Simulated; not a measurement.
CoO (nearly rock salt, space group No. 166), DFT-r²SCAN with PAW potentials, all energies at zero smearing, with the estimated change up to a 700 eV cutoff added, with one set of potentials and settings (totals compare only within such a set). Cell of 4 atoms (2 Co, 2 O): -11399.386 eV.

```json
[
 {"element": "Co", "reference phase": "Fm-3m, 1 atoms in the cell, spin-polarised", "E (eV/atom)": "-5131.5584"},
 {"element": "O", "reference phase": "C2/m, 4 atoms in the cell, spin-polarised", "E (eV/atom)": "-566.0281"}
]
```

Formation energy per atom, worked out: (-11399.386 − 2×(-5131.5584) − 2×(-566.0281))/4 = -1.053 eV/atom (-102 kJ per mol of atoms), at 0 K, without zero-point energy or fitted corrections.

Space group R-3m (nearly rock salt). The cell lies within 0.08 Å of space group Fm-3m (rock salt), so the lower symmetry may be a remainder of the relaxation or due to the spin order. Symmetry was held in the r²SCAN relaxation, as lowered by the spin order. Spin order of the final state: antiferromagnetic, chosen from 4 collinear starts compared on coarse meshes (ties went to the first, and starts can fall back to one state), not a proven ground state. Textbook magnetic order: antiferromagnetic. Other orbital occupations within this spin state were not tried. No Hubbard U is applied. The references are the lowest solids computed at this level, not always the standard phases (solids in place of the gases).

Potentials: the later of the program's two PAW sets.
